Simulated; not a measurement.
A starting guess for SrVHO2:

```xyz
5
Lattice="3.9300 0.0000 0.0000 0.0000 3.9300 0.0000 0.0000 0.0000 3.6700" Properties=species:S:1:pos:R:3 pbc="T T T"
Sr     1.9650     1.9650     1.8350
V      0.0000     0.0000     0.0000
O      1.9650     0.0000     0.0000
O      0.0000     1.9650     0.0000
H      0.0000     0.0000     1.8350
```

Spin-polarised; directions of the starting spins, atom by atom: 0 ↑ 0 0 0.

Problem. What pressure does PBEsol in a plane-wave PAW code find here?

Solution. -4.7 GPa.

Problem. Cell and atoms are relaxed under the start's symmetry. What changes?

Solution. The volume shrinks by 5.2 % and the energy changes by -20 meV/atom; space group P4/mmm. Structure at the end of this first relaxation, on a coarse k-mesh:
```xyz
5
Lattice="3.8496 0.0000 0.0000 0.0000 3.8496 0.0000 0.0000 0.0000 3.6271" Properties=species:S:1:pos:R:3 pbc="T T T"
Sr     1.9248     1.9248     1.8136
V      0.0000     0.0000     0.0000
O      1.9248     0.0000     0.0000
O      0.0000     1.9248     0.0000
H      0.0000     0.0000     1.8136
```

The start of the workflow was typed in or built on a structure type; neither database checked (COD, Materials Project) lists it. Whether it is the stable phase at ambient conditions was not checked. The PBEsol relaxation kept the symmetry of its start; its stability against distortions is not shown here. The moment on V fell from 2 μB at the start to about 0.5 μB in this relaxation, and the shrinkage belongs to that weakly magnetic state. With one V per cell only ferromagnetic order was possible; antiferromagnetic order was not tried, and the state is not shown to be the lowest. No Hubbard U is applied.

Potentials: the later of the program's two PAW sets.
